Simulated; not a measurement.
AlP in space group P6_422 (No. 181; Al on 3c, P on 3d) at seven volumes, plane-wave PAW PBEsol, shape and atoms relaxed at each. One row is withheld.

| V (Å³/atom) | P (GPa) | gap on the k-mesh (eV) |
|---|---|---|
| 16.556 | 10.97 | 0.64 |
| 17.102 | ? | ? |
| 17.648 | 3.12 | 0.80 |
| 18.194 | 0.00 | 0.84 |
| 18.740 | -2.67 | 0.87 |
| 19.285 | -4.95 | 0.90 |
| 19.831 | -6.90 | 0.92 |

Problem. Fit the shown pressures and predict the withheld one.

Solution. P = (3/2)B₀(x^(7/2) − x^(5/2))[1 + (3/4)(B′ − 4)(x − 1)] with x = (V₀/V)^(2/3). Least squares on the six rows gives V₀ = 18.194 Å³/atom, B₀ = 95.7 GPa, B′ = 4.12. At V = 17.102, x = 1.0421 and P = 6.73 GPa. The run itself gave 6.74 GPa.

Problem. Do the same for the gap.

Solution. A parabola in y = ln(V/V₀) gives E_g = 0.84 + (1.5)y + (-7)y² eV; at y = -0.0619 that is 0.72 eV. The run gave 0.73 eV.

The start of the workflow was typed in or built on a structure type; neither database checked (COD, Materials Project) lists it. It is not the phase usual at ambient conditions (space group No. 216). Symmetry was held in the PBEsol relaxation; of distortions, only those at the zone centre were tested.

Potentials: the later of the program's two PAW sets.
